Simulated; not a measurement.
An unnamed-code run. Input:

Unnamed-code input:
```yaml
crystal:
  lattice:
    - [-1.659505788, 1.659505788, 1.659505788]
    - [1.659505788, -1.659505788, 1.659505788]
    - [1.659505788, 1.659505788, -1.659505788]
  atoms:
    - { symbol: Ta, position: [0.0, 0.0, 0.0] }
kpoints:
  mp_grid: { grid: [17, 17, 17] }
  band_path:
    path:
      - [[0.0, 0.0, 0.0], [0.5, -0.5, 0.5], [0.0, 0.0, 0.5], [0.0, 0.0, 0.0], [0.25, 0.25, 0.25], [0.5, -0.5, 0.5]]  # Γ-H-N-Γ-P-H
      - [[0.25, 0.25, 0.25], [0.0, 0.0, 0.5]]  # P-N
    npoints: 18
basis: { xc_grid: 2 }
hamiltonian:
  xc: pbe
  pseudopotentials: { paw: { folder: ./paw }, kind: paw }
scf:
  n_extra_bands: 8
  convergence: { dr2_threshold: 0.0000000001 }
  occupations: { method: gaussian, width: 0.1 }
checkpoint: { write: metal.run }
output:
  forces: true
  stress: true
  eigenvalues: true
  cutoff_correction: 700 eV
  dos:
    e_range: [-15.0, 12.0]
    de: 0.05
    nscf_kmesh: { grid: [26, 26, 26] }
    projected: { site_lists: { cell: [Ta] } }
```

Output (shortened):

```
Pseudopotentials: kind: paw
Pseudopotential: Ta, paw, valence charge 13
Functional definition: PBE
Crystal: 1 atoms, lattice volume = 18.281 Å³
Basis set: ecut = 420 eV, 369 PW (Γ), exchange–correlation on 40×40×40 points (8 copies of the dense FFT grid, shifted against one another)
Bands: 15, of which v1, the nominal top of the filled ones, is band 7 counted from 1 (6 counted from 0)
Symmetry: 48 space group operations
Space group: Im-3m (ITA 229), of the structure as read, at distance tolerance 2.6e-5 Å
k-points: 165 of 4913
Initial density: superposition of atomic densities (chi_scale 0.1, normalization cell)
Initial wavefunctions: pseudopotential atomic-orbital guess
Eigensolver: davidson
Functional: x = pbe(κ = 0.804, μ = 0.2195149727645171), c = pbe(β = 0.06672455060314922)
SCF iter   1: F=—  HF=-9933.353666 eV  |F-HF|=—  |Δ(HF+E_count)|=         —  Δρ=4.13e-2  dr2=3.29e-1  ethr=3.10e-3  ⟨swp⟩=5.0  Hψ=11262  notcnv=0
all-band conjugate gradients solve this SCF's bands
preconditioner: auto → none
SCF iter   2: F=—  HF=-9933.238112 eV  |F-HF|=—  |Δ(HF+E_count)|=   1.16e-1  Δρ=1.55e-2  dr2=2.41e-2  ethr=2.53e-3  ⟨swp⟩=2.0  Hψ=4762  notcnv=0  defer=425
SCF iter   3: F=—  HF=-9933.236453 eV  |F-HF|=—  |Δ(HF+E_count)|=   1.66e-3  Δρ=4.62e-3  dr2=1.30e-3  ethr=1.85e-4  ⟨swp⟩=2.2  Hψ=2555  notcnv=0  defer=425
SCF iter   4: F=—  HF=-9933.236757 eV  |F-HF|=—  |Δ(HF+E_count)|=   3.04e-4  Δρ=2.09e-4  dr2=2.65e-6  ethr=9.98e-6  ⟨swp⟩=1.0  Hψ=2050  notcnv=0  defer=425
SCF iter   5: F=—  HF=-9933.236762 eV  |F-HF|=—  |Δ(HF+E_count)|=   4.91e-6  Δρ=3.18e-5  dr2=8.16e-8  ethr=2.04e-8  ⟨swp⟩=2.2  Hψ=3057  notcnv=0  defer=425
SCF iter   6: F=—  HF=-9933.236761 eV  |F-HF|=—  |Δ(HF+E_count)|=   4.00e-7  Δρ=3.32e-6  dr2=8.85e-10  ethr=6.27e-10  ⟨swp⟩=2.0  Hψ=2438  notcnv=0  defer=425
SCF iter   7: F=-9933.236761 eV  HF=-9933.236761 eV  |F-HF|=5.46e-12  |Δ(HF+E_count)|=  4.27e-10  Δρ=2.29e-7  dr2=3.76e-12  ethr=1.00e-12  ⟨swp⟩=8.6  Hψ=9887  notcnv=0
SCF 1 converged in 7 iterations: F = -9933.236761 eV  dr2 = 3.76e-12
NSCF: frozen V_eff on 110 k-points
NSCF: frozen V_eff on 511 k-points
SCF converged after 7 iterations
Free energy (F): -9933.236761 eV
Harris-Foulkes:  -9933.236761 eV  (|F-HF|=5.46e-12)
Internal energy: -9933.229978 eV  (E = F + TS)
E sigma→0 (E₀):  -9933.233370 eV
Entropy (-TS):   -0.006783 eV (-6.783 meV/atom)
Estimated correction to a cutoff of 700 eV: -0.000748 eV
Fermi energy:    18.194186 eV
--- Per-component energies (eV) ---
  E_band       = -109.273446
  E_kinetic    = 392.934582
  E_local      = -555.839229  (includes V_loc(G=0)·N_el)
  E_nonlocal   = -11.016061
  E_hartree    = 200.545656
  E_xc         = -321.070054
  E_vxc        = -233.399911  (∫ρ·V_xc dr)
  E_paw        = -8304.619614  (= ΣΔE_a)
  E_vpaw       = -103.044259  (= ΣTr[D̂ρ^β])
  E_aug_tail   = 0.000091  (compensation charges beyond the density's cutoff)
  E_ewald      = -1334.165350
  E_smearing   = -0.006783  (= −TS)
  E_closure    = 0.000000  (closes the sum)
  Σ components = -9933.236761   (vs F -9933.236761, Δ=0.00e0)
  [band-id]    e_kinetic+e_local+e_nonlocal+2·e_hartree+e_vxc+e_vpaw+e_augmentation_tail = -109.273475   (vs E_band -109.273446, Δ=-2.89e-5)
--- Forces (eV/Å), atoms counted from 1 ---
  atom   1  Ta     0.00000000     0.00000000     0.00000000
  max |Σ_I F_I| component: 0.0 eV/Å
--- Stress (GPa, compression-positive) ---
        0.014670       0.000000       0.000000
        0.000000       0.014670       0.000000
        0.000000       0.000000       0.014670
  P = ⅓ Tr σ = 0.0147 GPa (0.147 kbar)
  The stress holds the Pulay correction. Without it, at fixed plane waves, as pw.x and ABINIT print it: P = -0.0216 GPa
  The stress includes an estimate of the error left by incomplete SCF convergence (largest component 0.0001 GPa).
--- Band table (eV; the first three rows and the last of 165) ---
  k-point 0: bands = ["-48.9325", "-14.8760", "-14.8760", "-14.8760", "10.3360", "18.9270", "18.9270", "18.9270", "22.1517", "22.1517", "32.7164", "32.7164", "32.7164", "43.8548", "43.8548"]
  k-point 1: bands = ["-48.9289", "-14.9171", "-14.8888", "-14.8762", "10.4879", "18.8276", "18.8984", "19.0756", "21.9882", "22.1514", "32.8539", "32.9802", "33.1185", "42.3482", "43.1448"]
  k-point 2: bands = ["-48.9185", "-15.0335", "-14.9250", "-14.8768", "10.9266", "18.5565", "18.7748", "19.5162", "21.6613", "22.1602", "33.1922", "33.7425", "34.1190", "40.4555", "41.6097"]
  k-point 164: bands = ["-48.7445", "-15.6614", "-15.6542", "-15.6542", "14.5137", "14.5313", "24.3922", "24.3922", "24.8381", "26.3857", "27.2634", "27.2634", "33.8906", "40.7074", "40.8424"]
  band table: 15 of 15 bands, residual norms ≤ 1.0e-3 eV
```

Cost: about 7 core-seconds (a rough figure) on shared cores.

The cell was relaxed with PBE under the symmetry of its start. The run is not spin-polarised. Spin–orbit coupling is left out wherever it is not named.

Potentials: the earlier of the program's two PAW sets.

The unnamed code is a plane-wave DFT program.
